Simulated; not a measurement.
An input:

Input:
```yaml
crystal:
  lattice:
    - [6.083267158, 0.0, 0.0]
    - [0.0, 6.083267158, 0.0]
    - [0.0, 0.0, 7.672414283]
  atoms:
    - { symbol: La, position: [0.0, 0.5, 0.0] }
    - { symbol: La, position: [0.5, 0.0, 0.0] }
    - { symbol: Ga, position: [0.5, 0.5, 0.1617730744] }
    - { symbol: Ga, position: [0.5, 0.5, 0.8382269256] }
    - { symbol: Ga, position: [0.0, 0.0, 0.8382269256] }
    - { symbol: Ga, position: [0.0, 0.0, 0.1617730744] }
    - { symbol: Ga, position: [0.2176018521, 0.7176018521, 0.3444102546] }
    - { symbol: Ga, position: [0.2823981479, 0.2176018521, 0.3444102546] }
    - { symbol: Ga, position: [0.7823981479, 0.2823981479, 0.3444102546] }
    - { symbol: Ga, position: [0.7176018521, 0.7823981479, 0.3444102546] }
    - { symbol: Ga, position: [0.2176018521, 0.2823981479, 0.6555897454] }
    - { symbol: Ga, position: [0.2823981479, 0.7823981479, 0.6555897454] }
    - { symbol: Ga, position: [0.7823981479, 0.7176018521, 0.6555897454] }
    - { symbol: Ga, position: [0.7176018521, 0.2176018521, 0.6555897454] }
kpoints:
  mp_grid: { grid: [7, 7, 6] }
hamiltonian:
  xc: r2scan
  pseudopotentials: { kind: paw }
scf:
  occupations: { method: gaussian, width: 0.1 }
relax:
  f_tol: 0.01
  max_steps: 60
  cell: { stress_tol: 0.008 }
output: { eigenvalues: true }
```

Problem. How many symmetry operations and irreducible k-points will the run report?

Solution. 16 operations, 40 of 294 k-points.

Problem. With a cutoff of 500 eV, how many plane waves at Γ?

Solution. 7179.

It took about 50 core-minutes (a rough figure) on shared server cores.

Space group P4/nbm. The workflow started from a Materials Project entry (that database holds measured and hypothetical structures alike); the Crystallography Open Database copy checked does not list it. Its standing as an ambient phase is unchecked. Symmetry was held in the r²SCAN relaxation; its stability against distortions is not shown here. Scalar-relativistic: spin–orbit coupling is off unless named, which matters more the heavier the elements.

Potentials: the later of the program's two PAW sets.

The program is a plane-wave DFT code.
